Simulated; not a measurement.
The cell whose phonons are given is a generated cell of TiC: the first start was made by placing the elements on the sites of a structure type, and the end was not matched to a known phase here, so it may be hypothetical. Known forms of TiC include space group No. 225.

Phonons of a relaxed structure of TiC by density-functional perturbation theory (low response-accuracy setting, no LO–TO term) at Γ and zone-boundary points with q components 0 or ½ of the primitive reciprocal vectors. Level of theory: r2SCAN (plane waves to 500 eV, PAW, scalar-relativistic). Γ-centred k-mesh 14×14×12, Fermi–Dirac smearing 0.05 eV. The values are rounded to 5 cm⁻¹; in metals and narrow-gap cells they move by 10 % and more with mesh and smearing.

```
TiC
1.0
    4.02932    -1.52637     0.00000
    4.02932     1.52637     0.00000
   -0.42152     0.00000     3.14066
Ti C
2 2
Direct
  0.85936   0.85936   0.77305
  0.14064   0.14064   0.22695
  0.57561   0.57561   0.66854
  0.42439   0.42439   0.33146
```

Space group C2/m (No. 12).

```json
[
 {"q": "Γ", "wavenumbers (cm⁻¹; i marks imaginary)": "0 (×3), 245, 275, 370, 445, 470, 475, 520, 585, 865"},
 {"q": "V (½, 0, 0)", "wavenumbers (cm⁻¹; i marks imaginary)": "225, 270 (×2), 300, 355, 360, 425, 455, 595, 600, 640, 860"},
 {"q": "Y2 (½, ½, 0)", "wavenumbers (cm⁻¹; i marks imaginary)": "205, 215, 220, 235, 340 (×2), 425, 465, 490, 495, 585, 875"},
 {"q": "A (0, 0, ½)", "wavenumbers (cm⁻¹; i marks imaginary)": "225, 235, 260, 265, 340, 365, 465, 475, 515 (×2), 575, 875"}
]
```

No instability shows at these points (nothing beyond 15i cm⁻¹, the threshold used here). Other wavevectors were not sampled, so this does not prove stability.

No spin polarisation in the result.
